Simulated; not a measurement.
AgI (zinc blende, space group No. 216) at seven volumes, DFT-PBE with PAW potentials, scaled uniformly. One pressure is withheld.

```csv
V (Å³/atom),P (GPa),gap on the k-mesh (eV)
33.122,3.16,1.34
34.214,1.90,1.34
35.306,?,1.34
36.398,0.00,1.34
37.490,-0.71,1.35
38.582,-1.30,1.35
39.674,-1.78,1.35
```

Task: Fit the shown pressures and predict the withheld one.

Result: P = (3/2)B₀(x^(7/2) − x^(5/2))[1 + (3/4)(B′ − 4)(x − 1)] with x = (V₀/V)^(2/3). Least squares on the six rows gives V₀ = 36.397 Å³/atom, B₀ = 26.0 GPa, B′ = 5.36. At V = 35.306, x = 1.0205 and P = 0.86 GPa. The run itself gave 0.86 GPa.

Space group F-43m (zinc blende). The cell was relaxed with PBE under the symmetry of its start. No spin polarisation was allowed. Spin–orbit coupling is left out wherever it is not named.

Potentials: the later of the program's two PAW sets.
